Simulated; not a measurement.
BP in space group P6_222 (No. 180; B on 3d, P on 3c) under volume change, the unnamed program at the r²SCAN+D4 level (PAW), shape and atoms relaxed at each volume.

| V (Å³/atom) | E − E(relaxed) (meV/atom) | P (GPa) | gap on the k-mesh (eV) |
|---|---|---|---|
| 9.766 | 57.3 | 20.55 | 0.00 |
| 10.088 | … | … | … |
| 10.410 | 5.7 | 5.85 | 0.07 |
| 10.732 | 0.0 | -0.01 | 0.19 |
| 11.054 | 5.2 | -5.06 | 0.29 |
| 11.376 | … | … | … |
| 11.698 | 42.6 | -13.12 | 0.49 |

Question: What belongs in the gaps?

Answer: 
- 11.376, E − E(relaxed) (meV/atom): 19.9
- 11.376, P (GPa): -9.40
- 11.376, gap on the k-mesh (eV): 0.40
- 10.088, E − E(relaxed) (meV/atom): 24.2
- 10.088, P (GPa): 12.66
- 10.088, gap on the k-mesh (eV): 0.00

Question: What does a third-order Birch–Murnaghan fit give for V₀, B₀ and B′?

Answer: V₀ = 10.73 Å³/atom, B₀ = 181 GPa, B′ = 4.0.

The start of the workflow was typed in or built on a structure type; neither database checked (COD, Materials Project) lists it. It is not the phase usual at ambient conditions (space group No. 216). The cell was relaxed with r²SCAN+D4 under the symmetry of its start; its stability against distortions is not shown here.

Potentials: the later of the program's two PAW sets.
